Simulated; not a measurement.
TiPbO3:
```yaml
crystal:
  lattice:
    - [3.86053, 0.00000, 0.00000]
    - [0.00000, 3.86053, 0.00000]
    - [0.00000, 0.00000, 4.25941]
  atoms:
    - { symbol: Ti, position: [0.50000, 0.50000, 0.46583] }
    - { symbol: Pb, position: [0.00000, 0.00000, 0.00594] }
    - { symbol: O, position: [0.50000, 0.50000, 0.87941] }
    - { symbol: O, position: [0.50000, 0.00000, 0.37740] }
    - { symbol: O, position: [0.00000, 0.50000, 0.37740] }
```

Tensor components refer to the Cartesian frame of this cell.

Task: Give the proper piezoelectric stress tensor with relaxed ions from DFT-PBEsol with PAW potentials.

Result: In C/m², rows x, y, z, Voigt columns; mesh uncertainty up to 0.02.
```
0.00  0.00  0.00  0.00  4.11  0.00
0.00  0.00  0.00  4.11  0.00  0.00
1.70  1.70  3.72  0.00  0.00  0.00
```

The elastic tensor of the same run (GPa):

```json
[
 {"": "1", "1": "240", "2": "103", "3": "72.2", "4": "0.0", "5": "0.0", "6": "0.0"},
 {"": "2", "1": "103", "2": "240", "3": "72.2", "4": "0.0", "5": "0.0", "6": "0.0"},
 {"": "3", "1": "72.2", "2": "72.2", "3": "43.2", "4": "0.0", "5": "0.0", "6": "0.0"},
 {"": "4", "1": "0.0", "2": "0.0", "3": "0.0", "4": "54.7", "5": "0.0", "6": "0.0"},
 {"": "5", "1": "0.0", "2": "0.0", "3": "0.0", "4": "0.0", "5": "54.7", "6": "0.0"},
 {"": "6", "1": "0.0", "2": "0.0", "3": "0.0", "4": "0.0", "5": "0.0", "6": "99.5"}
]
```

Task: Convert to strain constants d = e·S.

Result: In pC/N:
```
  0.0    0.0    0.0    0.0   75.3    0.0
  0.0    0.0    0.0   75.3    0.0    0.0
-44.0  -44.0  233.3    0.0    0.0    0.0
```

Space group P4mm. The PBEsol relaxation kept the symmetry of its start. The run is not spin-polarised. Spin–orbit coupling is left out wherever it is not named.

Potentials: the later of the program's two PAW sets.
